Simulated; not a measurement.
In the unnamed program at the PBE level (PAW), MgSe in the wurtzite structure (P6_3mc) relaxes to a = 4.257 Å, c = 6.865 Å. Mg has 4 nearest neighbours from 2.59 Å (tetrahedral); Se has 4 nearest neighbours from 2.59 Å (tetrahedral). Its formation energy from the elements is -1.26 eV/atom, with no fitted shifts.

It is gapped at this level: 2.56 eV (direct). The valence maximum lies at Γ and the conduction minimum at Γ.

The workflow started from a Materials Project entry (that database holds measured and hypothetical structures alike); the Crystallography Open Database copy checked does not list it. COD files the formula under space group No. 225, so this cell is another polymorph or a model. Whether it is the stable phase at ambient conditions was not checked. Symmetry was held in the PBE relaxation; whether a distortion lowers the energy is not shown. The references are the lowest solids computed at this level, not always the standard phases. Scalar-relativistic: spin–orbit coupling is off unless named, which matters more the heavier the elements.

Potentials: the earlier of the program's two PAW sets.
